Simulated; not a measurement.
Input:

Input:
```yaml
crystal:
  lattice:
    - [-2.8032431419, 2.8032431419, 5.5507723348]
    - [2.8032431419, -2.8032431419, 5.5507723348]
    - [2.8032431419, 2.8032431419, -5.5507723348]
  atoms:
    - { symbol: Ga, position: [0.25, 0.75, 0.5] }
    - { symbol: Ga, position: [0.5, 0.5, 0.0] }
    - { symbol: Cu, position: [0.75, 0.25, 0.5] }
    - { symbol: Cu, position: [0.0, 0.0, 0.0] }
    - { symbol: Se, position: [0.1212577272, 0.125, 0.4962577272] }
    - { symbol: Se, position: [0.875, 0.3712577272, 0.9962577272] }
    - { symbol: Se, position: [0.6287422728, 0.625, 0.5037422728] }
    - { symbol: Se, position: [0.375, 0.8787422728, 0.0037422728] }
kpoints:
  mp_grid: { grid: [7, 7, 7] }
hamiltonian:
  xc: r2scan
  pseudopotentials: { kind: paw }
scf:
  occupations: { method: gaussian, width: 0.01 }
relax:
  f_tol: 0.01
  max_steps: 60
  cell: { stress_tol: 0.008 }
output: { eigenvalues: true }
```

Output (shortened):

```
Pseudopotential: Ga, paw, valence charge 13
Pseudopotential: Cu, paw, valence charge 19
Pseudopotential: Se, paw, valence charge 16
Functional definition: r2SCAN
Crystal: 8 atoms, lattice volume = 174.476 Å³
Basis set: ecut = 500 eV, 4437 PW (Γ), exchange–correlation on 200×200×200 points (64 copies of the dense FFT grid, shifted against one another)
Bands: 77, of which v1, the nominal top of the filled ones, is band 64 counted from 1 (63 counted from 0)
Symmetry: 8 space group operations
Space group: I-42d (ITA 122), of the structure as read, at distance tolerance 5.6e-5 Å
k-points: 40 of 343 (time reversal used)
SCF iter   1: F=—  HF=-42760.156704 eV  |F-HF|=—  |Δ(HF+E_count)|=         —  Δρ=2.05e-2  dr2=4.48e-1  dr2_τ=1.65e-2  ethr=1.77e-3  ⟨swp⟩=6.0  Hψ=10824  notcnv=0  defer=1
preconditioner: auto → Resta (q_TF=auto, 2.591 Å⁻¹)
SCF iter   2: F=—  HF=-42760.187445 eV  |F-HF|=—  |Δ(HF+E_count)|=   3.07e-2  Δρ=1.47e-2  dr2=2.29e-1  dr2_τ=3.01e-3  ethr=3.50e-4  ⟨swp⟩=2.0  Hψ=6351  notcnv=0  defer=291
SCF iter   3: F=—  HF=-42760.122157 eV  |F-HF|=—  |Δ(HF+E_count)|=   6.53e-2  Δρ=5.31e-3  dr2=3.34e-2  dr2_τ=1.98e-4  ethr=1.79e-4  ⟨swp⟩=2.0  Hψ=5578  notcnv=0  defer=291
SCF iter   4: F=—  HF=-42760.118229 eV  |F-HF|=—  |Δ(HF+E_count)|=   3.93e-3  Δρ=1.08e-3  dr2=1.17e-3  dr2_τ=2.82e-5  ethr=2.61e-5  ⟨swp⟩=2.0  Hψ=4012  notcnv=0  defer=291
SCF iter   5: F=—  HF=-42760.118172 eV  |F-HF|=—  |Δ(HF+E_count)|=   5.76e-5  Δρ=5.56e-4  dr2=4.03e-4  dr2_τ=4.56e-6  ethr=9.12e-7  ⟨swp⟩=2.0  Hψ=4457  notcnv=0  defer=291
SCF iter   6: F=—  HF=-42760.118339 eV  |F-HF|=—  |Δ(HF+E_count)|=   1.67e-4  Δρ=1.87e-4  dr2=3.80e-5  dr2_τ=1.34e-6  ethr=3.15e-7  ⟨swp⟩=2.0  Hψ=3694  notcnv=0  defer=291
SCF iter   7: F=—  HF=-42760.118322 eV  |F-HF|=—  |Δ(HF+E_count)|=   1.74e-5  Δρ=1.46e-4  dr2=3.02e-5  dr2_τ=9.32e-8  ethr=2.97e-8  ⟨swp⟩=2.0  Hψ=5029  notcnv=0  defer=291
SCF iter   8: F=—  HF=-42760.118322 eV  |F-HF|=—  |Δ(HF+E_count)|=   1.20e-8  Δρ=1.64e-5  dr2=4.67e-7  dr2_τ=1.81e-8  ethr=2.36e-8  ⟨swp⟩=2.0  Hψ=3622  notcnv=0  defer=291
SCF iter   9: F=-42760.118322 eV  HF=-42760.118322 eV  |F-HF|=1.69e-8  |Δ(HF+E_count)|=   1.47e-7  Δρ=4.75e-6  dr2=5.73e-8  dr2_τ=9.20e-10  ethr=7.81e-11  ⟨swp⟩=9.1  Hψ=14320  notcnv=0
SCF 1 converged in 9 iterations: F = -42760.118322 eV  dr2 = 5.73e-8
relax step   1: F+E_penalty+E_count = -42760.11832171 eV  Δ(F+E_penalty+E_count) = +0.000e0 eV  max|allowed force component| = 3.148e-3 eV/Å  Δτ_max = 0.0000 Å  P = +0.015 GPa  Ω = 174.476 Å³  (9 SCF iters, dr2 threshold 1.00e-7 eV, accepted)
Crystal: 8 atoms, lattice volume = 174.503 Å³
iter 1 solved again at ethr=1.18e-9 eV; its pass at ethr=3.10e-3 eV (dr2=1.51e-6 eV) is discarded
SCF iter   1: F=—  HF=-42760.118318 eV  |F-HF|=—  |Δ(HF+E_count)|=         —  Δρ=3.80e-5  dr2=1.52e-6  dr2_τ=2.99e-6  ethr=1.18e-9  ⟨swp⟩=2.2  Hψ=11728  notcnv=0
preconditioner: auto → Resta (q_TF=auto, 2.591 Å⁻¹)
SCF iter   2: F=—  HF=-42760.118322 eV  |F-HF|=—  |Δ(HF+E_count)|=   4.30e-6  Δρ=3.10e-5  dr2=1.07e-6  dr2_τ=1.04e-8  ethr=1.18e-9  ⟨swp⟩=2.0  Hψ=5640  notcnv=0
SCF iter   3: F=—  HF=-42760.118322 eV  |F-HF|=—  |Δ(HF+E_count)|=   2.14e-7  Δρ=1.18e-5  dr2=1.66e-7  dr2_τ=2.06e-9  ethr=8.38e-10  ⟨swp⟩=2.0  Hψ=5551  notcnv=0
SCF iter   4: F=—  HF=-42760.118322 eV  |F-HF|=—  |Δ(HF+E_count)|=   4.08e-8  Δρ=3.79e-6  dr2=2.65e-8  dr2_τ=8.68e-10  ethr=1.30e-10  ⟨swp⟩=2.0  Hψ=3960  notcnv=0
SCF iter   5: F=—  HF=-42760.118322 eV  |F-HF|=—  |Δ(HF+E_count)|=   1.39e-8  Δρ=1.40e-6  dr2=4.94e-9  dr2_τ=4.75e-11  ethr=2.07e-11  ⟨swp⟩=3.0  Hψ=5629  notcnv=0
SCF iter   6: F=-42760.118322 eV  HF=-42760.118322 eV  |F-HF|=1.67e-10  |Δ(HF+E_count)|=   1.22e-9  Δρ=4.64e-7  dr2=5.42e-10  dr2_τ=1.06e-11  ethr=1.00e-12  ⟨swp⟩=3.0  Hψ=11013  notcnv=0
SCF 2 converged in 6 iterations: F = -42760.118322 eV  dr2 = 5.42e-10
relax step   2: F+E_penalty+E_count = -42760.11832178 eV  Δ(F+E_penalty+E_count) = -7.229e-8 eV  max|allowed force component| = 1.560e-3 eV/Å  Δτ_max = 0.0002 Å  P = +0.005 GPa  Ω = 174.503 Å³  energy of the carried Pulay correction = -6.300e-6 eV  (6 SCF …
Crystal: 8 atoms, lattice volume = 174.503 Å³
iter 1 solved again at ethr=8.64e-8 eV; its pass at ethr=3.10e-3 eV (dr2=1.11e-4 eV) is discarded
SCF iter   1: F=—  HF=-42760.118336 eV  |F-HF|=—  |Δ(HF+E_count)|=         —  Δρ=7.19e-7  dr2=9.26e-10  dr2_τ=9.99e-11  ethr=8.64e-8  ⟨swp⟩=3.0  Hψ=19779  notcnv=0
preconditioner: auto → Resta (q_TF=auto, 2.591 Å⁻¹)
SCF iter   2: F=—  HF=-42760.118326 eV  |F-HF|=—  |Δ(HF+E_count)|=   1.03e-5  Δρ=4.93e-7  dr2=3.14e-10  dr2_τ=2.03e-11  ethr=1.00e-12  ⟨swp⟩=3.0  Hψ=8200  notcnv=0
SCF iter   3: F=—  HF=-42760.118326 eV  |F-HF|=—  |Δ(HF+E_count)|=  8.00e-11  Δρ=2.93e-7  dr2=1.45e-10  dr2_τ=3.20e-12  ethr=1.00e-12  ⟨swp⟩=2.0  Hψ=3480  notcnv=0
SCF iter   4: F=—  HF=-42760.118326 eV  |F-HF|=—  |Δ(HF+E_count)|=  1.02e-10  Δρ=3.45e-7  dr2=1.69e-10  dr2_τ=1.71e-12  ethr=1.00e-12  ⟨swp⟩=1.5  Hψ=3104  notcnv=0
SCF iter   5: F=—  HF=-42760.118326 eV  |F-HF|=—  |Δ(HF+E_count)|=  3.64e-11  Δρ=7.46e-8  dr2=1.25e-11  dr2_τ=5.72e-13  ethr=1.00e-12  ⟨swp⟩=1.0  Hψ=3081  notcnv=0
SCF iter   6: F=—  HF=-42760.118326 eV  |F-HF|=—  |Δ(HF+E_count)|=  1.46e-11  Δρ=5.89e-8  dr2=5.85e-12  dr2_τ=6.98e-14  ethr=1.00e-12  ⟨swp⟩=1.0  Hψ=3080  notcnv=0
SCF iter   7: F=-42760.118326 eV  HF=-42760.118326 eV  |F-HF|=7.28e-12  |Δ(HF+E_count)|=    0.00e0  Δρ=1.23e-8  dr2=1.57e-13  dr2_τ=2.51e-14  ethr=1.00e-12  ⟨swp⟩=3.8  Hψ=11587  notcnv=0
SCF 3 converged in 7 iterations: F = -42760.118326 eV  dr2 = 1.57e-13
relax step   3: F+E_penalty+E_count = -42760.11832603 eV  Δ(F+E_penalty+E_count) = -4.255e-6 eV  max|allowed force component| = 1.561e-3 eV/Å  Δτ_max = 0.0000 Å  P = +0.005 GPa  Ω = 174.503 Å³  stress off target by 6.58e-3 GPa  SCF on the basis re-selected at …
basis re-selected at this cell: Δ(F+E_penalty+E_count) = -4.255e-6 eV, ΔP = +0.000 GPa vs the last step
the relaxation is at rest under the 8 symmetry operations that the run kept from its start: a minimum is not shown …
SCF converged after 7 iterations
Free energy (F): -42760.118326 eV
Harris-Foulkes:  -42760.118326 eV  (|F-HF|=7.28e-12)
Internal energy: -42760.118326 eV  (E = F + TS)
E sigma→0 (E₀):  -42760.118326 eV
Fermi energy:    8.893864 eV
--- Per-component energies (eV) ---
  E_band       = -2741.556482
  E_kinetic    = 1305.424143
  E_local      = -24994.433413  (includes V_loc(G=0)·N_el)
  E_nonlocal   = -711.906458
  E_hartree    = 11723.035183
  E_xc         = -682.055521
  E_vxc        = -785.834686  (∫ρ·V_xc dr)
  E_paw        = -15086.285061  (= ΣΔE_a)
  E_vpaw       = -1045.010400  (= ΣTr[D̂ρ^β])
  E_aug_tail   = -0.000630  (compensation charges beyond the density's cutoff)
  E_vtau       = 44.134617  (kinetic-family band-sum trace: ∫τ·v_τ [+ j·A + Jᵃ·Aᵃ] dr)
  E_ewald      = -14304.929132
  E_core_change = -8.967437  (= ΣΔE_core)
  E_smearing   =  0.000000  (= −TS)
  E_closure    =  0.000000  (closes the sum)
  Σ components = -42760.118326   (vs F -42760.118326, Δ=0.00e0)
  [band-id]    e_kinetic+e_local+e_nonlocal+2·e_hartree+e_vxc+e_vpaw+e_augmentation_tail+e_vtau = -2741.556461   (vs E_band -2741.556482, Δ=2.09e-5)
--- Forces (eV/Å), atoms counted from 1 ---
  atom   1  Ga     0.00000000     0.00000000     0.00000000
  atom   2  Ga     0.00000000     0.00000000     0.00000000
  atom   3  Cu     0.00000000     0.00000000     0.00000000
  atom   4  Cu     0.00000000     0.00000000     0.00000000
  atom   5  Se     0.00000000     0.00156113     0.00000000
  atom   6  Se     0.00156113     0.00000000     0.00000000
  atom   7  Se     0.00000000    -0.00156113     0.00000000
  atom   8  Se    -0.00156113     0.00000000     0.00000000
  max |Σ_I F_I| component: 3.82e-17 eV/Å
--- Stress (GPa, compression-positive) ---
        0.006584       0.000000       0.000000
        0.000000       0.006584       0.000000
        0.000000       0.000000       0.001564
  P = ⅓ Tr σ = 0.0049 GPa (0.049 kbar)
--- Band table (eV; the first three rows and the last of 40) ---
  k-point 0: bands = ["-106.8209", "-106.8209", "-62.6909", "-62.6907", "-62.6698", "-62.6698", "-62.6698", "-62.6698", "-40.3218", "-40.3218", "-40.3218", "-40.3217", "-40.3217", "-40.3215", "-40.3212", "-40.3212", "-40.2624", "-40.2623", "-40.2622", …
  k-point 1: bands = ["-106.8209", "-106.8209", "-62.6909", "-62.6907", "-62.6698", "-62.6698", "-62.6698", "-62.6698", "-40.3218", "-40.3218", "-40.3218", "-40.3217", "-40.3216", "-40.3215", "-40.3213", "-40.3213", "-40.2624", "-40.2623", "-40.2622", …
  k-point 2: bands = ["-106.8209", "-106.8209", "-62.6909", "-62.6908", "-62.6698", "-62.6698", "-62.6698", "-62.6698", "-40.3218", "-40.3218", "-40.3217", "-40.3217", "-40.3216", "-40.3214", "-40.3214", "-40.3213", "-40.2624", "-40.2623", "-40.2623", …
  k-point 39: bands = ["-106.8209", "-106.8209", "-62.6908", "-62.6908", "-62.6699", "-62.6699", "-62.6698", "-62.6698", "-40.3219", "-40.3219", "-40.3218", "-40.3217", "-40.3215", "-40.3215", "-40.3213", "-40.3213", "-40.2624", "-40.2624", "-40.2622", …
--- Relaxed structure (2 steps of the walk, 2 accepted, 1 SCFs on fresh bases) ---
  F+E_penalty+E_count = -42760.11832603 eV   max|allowed force component| = 1.561e-3 eV/Å   (the final SCF, on the basis selected at the relaxed cell)
  cell:  # Å, volume = 174.5027 Å³
    - [-2.803690568582795, 2.803690568582795, 5.5498591909588315]
    - [2.803690568582795, -2.803690568582795, 5.5498591909588315]
    - [2.803690568582795, 2.803690568582795, -5.5498591909588315]
  atoms:
    - { symbol: Ga, position: [0.24999999999999997, 0.7500000000000001, 0.5000000000000001] }
    - { symbol: Ga, position: [0.5, 0.5, 0.0] }
    - { symbol: Cu, position: [0.7500000000000001, 0.24999999999999997, 0.5000000000000001] }
    - { symbol: Cu, position: [0.0, 0.0, 0.0] }
    - { symbol: Se, position: [0.12129867853951898, 0.12499999999999997, 0.49629867853951903] }
    - { symbol: Se, position: [0.875, 0.371298678539519, 0.996298678539519] }
    - { symbol: Se, position: [0.628701321460481, 0.625, 0.5037013214604811] }
    - { symbol: Se, position: [0.3749999999999998, 0.8787013214604809, 0.003701321460481022] }
```

Cost: very roughly 5 core-minutes on shared cores.

The cell was relaxed with r²SCAN under the symmetry of its start. No spin polarisation was allowed. Spin–orbit coupling is left out wherever it is not named.

Potentials: the later of the program's two PAW sets.

The program is a plane-wave DFT code.
